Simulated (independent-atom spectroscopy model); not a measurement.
Simulated: refractive index n = 1 − δ + i β from Henke atomic scattering factors, independent atoms; the tables cover 30 eV to 30 keV.

The intended calculation: Cd₄MoW₃O₁₆, density 7.102 g/cm³, photon energy 17479.3 eV.

Task: This was typed. What does the program do?

```yaml
formula: Cd16Mo3WO4
density: 7.102   # g/cm3
photon_energy: 17479.3   # eV
```

Result: It runs and returns δ = 4.057e-06, β = 1.177e-07. The atom counts were typed in reverse order, Cd₁₆Mo₃WO₄ for Cd₄MoW₃O₁₆. The sound input gives δ = 4.117e-06 and β = 1.850e-07.
